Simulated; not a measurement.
WO3:
Space group Pm-3m (No. 221); a = 3.783 Å, b = 3.783 Å, c = 3.783 Å, α = 90.00°, β = 90.00°, γ = 90.00°

```json
[
 {"atom": "W", "site": "1a", "symmetry": "m-3m", "x": "0.0000", "y": "0.0000", "z": "0.0000"},
 {"atom": "O", "site": "3d", "symmetry": "4/mm.m", "x": "0.0000", "y": "0.0000", "z": "0.5000"}
]
```

Relaxed with DFT-HSE06 with PAW potentials. Indices refer to the conventional cell of Pm-3m, a = b = c = 3.7833 Å, α = β = γ = 90.00°.

### Question
Simulate the powder diffraction pattern (Mo Kα, λ = 0.71073 Å; lines above 1 %) up to 2θ = 45°.

### Answer
Simulated powder pattern, Mo Kα, λ = 0.71073 Å (kinematic, ideal powder, no thermal factors, no anomalous dispersion; the 30 strongest lines at most, above 1 %, up to 2θ = 45°):

| 2θ (°) | d (Å) | I/Imax (%) | hkl |
|---|---|---|---|
| 10.78 | 3.783 | 100 | (100) |
| 15.27 | 2.675 | 59 | (110) |
| 18.73 | 2.184 | 16 | (111) |
| 21.66 | 1.892 | 22 | (200) |
| 24.25 | 1.692 | 50 | (210) |
| 26.60 | 1.545 | 29 | (211) |
| 30.81 | 1.338 | 15 | (220) |
| 32.73 | 1.261 | 25 | (221)+(300) |
| 34.56 | 1.196 | 13 | (310) |
| 36.30 | 1.141 | 8.8 | (311) |
| 37.98 | 1.092 | 5.0 | (222) |
| 39.59 | 1.049 | 11 | (320) |
| 41.15 | 1.011 | 15 | (321) |
| 44.14 | 0.946 | 2.2 | (400) |

The workflow started from a Materials Project entry (that database holds measured and hypothetical structures alike); the Crystallography Open Database copy checked does not list it. COD files the formula under space group No. 2, 14, 62, 129, 130, 191. Whether it is the stable phase at ambient conditions was not checked. Symmetry was held in the HSE06 relaxation; its stability against distortions is not shown here. No spin polarisation was allowed. Scalar-relativistic: spin–orbit coupling is off unless named, which matters more the heavier the elements.

Potentials: the earlier of the program's two PAW sets. The files were generated under PBE; for other functionals the program regenerates the frozen cores, and for LDA and PBEsol the local potential too.
